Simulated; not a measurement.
**Ti₂ZnN under compression: one row to predict**

It was reached by relaxing an invented guess, and it needn't be the stable form of this composition.

The calculation used an electronic-structure code, DFT PBE, scalar-relativistic, plane waves, PAW. The final run on the 8-atom cell used 420 eV, a Γ-centred 12×12×4 mesh, 0.10 eV smearing and no spin polarisation.

```
CELL_PARAMETERS angstrom
3.02140 0.00000 0.00000
-1.51070 2.61661 0.00000
0.00000 0.00000 13.39648
ATOMIC_POSITIONS crystal
Ti 0.66667 0.33333 0.58385
Ti 0.66667 0.33333 0.91615
Ti 0.33333 0.66667 0.08385
Ti 0.33333 0.66667 0.41615
Zn 0.66667 0.33333 0.25000
Zn 0.33333 0.66667 0.75000
N 0.00000 0.00000 0.50000
N 0.00000 0.00000 0.00000
```

The cell was set to several volumes, with shape and atoms relaxed at each where symmetry leaves them free. Pressure is positive in compression, and energies count from the lowest row. No row has a gap on its mesh.

| row | V (Å³/atom) | P (GPa) | ΔE (meV/atom) |
| --- | --- | --- | --- |
| 1 | 11.650 | 23.84 | 104.5 |
| 2 | 12.047 | ? | ? |
| 3 | 12.444 | 9.89 | 23.0 |
| 4 | 12.842 | 4.51 | 5.4 |
| 5 | 13.239 | -0.03 | 0.0 |
| 6 | 13.636 | -3.82 | 5.0 |
| 7 | 14.033 | -7.00 | 18.6 |
| 8 | 14.563 | -10.41 | 47.7 |

Question: Find B = −V·ΔP/ΔV from rows 4 and 6 and from rows 1 and 3, and from the two its slope B′ and its value B0 at zero pressure.

Answer: Rows 4 and 6 give −(12.842 + 13.636)/2 × (-3.82 − (4.51))/(13.636 − 12.842) = 138.9 GPa at a mean pressure of 0.34 GPa. Rows 1 and 3 give −(11.650 + 12.444)/2 × (9.89 − (23.84))/(12.444 − 11.650) = 211.7 GPa at a mean pressure of 16.87 GPa. So B′ = (211.7 − 138.9)/(16.87 − (0.34)) = 4.40 and B0 = 138.9 − 4.40 × (0.34) = 137.4 GPa. A third-order Birch–Murnaghan fit to all the energies gives B0 = 138.0 GPa and B′ = 4.8.

Question: Estimate the pressure and energy of row 2.

Answer: From row 5, V0 = 13.239 × (1 + (-0.03)/137.4) = 13.236 Å³/atom. Murnaghan's form P = (B0/B′)·[(V0/V)^B′ − 1] gives (137.4/4.40) × [(13.236/12.047)^4.40 − 1] = 16.02 GPa; the computed pressure is 16.27 GPa, so the estimate is off by -0.25 GPa. The work of compression from row 3, with the mean of the two pressures, gives ΔE = 23.0 + (16.02 + 9.89)/2 × (12.444 − 12.047)/160.2 × 1000 = 55.1 meV/atom (1 eV/Å³ = 160.2 GPa); the computed value is 55.1 meV/atom.

All volumes keep the k mesh of the relaxed cell. A later test with randomly moved atoms came back to the same energy, though modes that don't fit the test's cell weren't probed.

Wall time of the runs with 8 atoms in the input, where recorded: PBE cell relaxation (2 runs), 29 to 48 s each; PBE fixed-volume relaxation (7 runs), 36 to 56 s each. They ran on one thread of Intel Xeon Gold 6455B (Sapphire Rapids). Launch command: `dft run input.yaml --threads 1 --pin off --max-ram 2560MiB --backend cpu --events-out ev --progress --plain --runs-dir out`. This isn't a like-for-like benchmark. The hosts were shared, and the program was a development build.
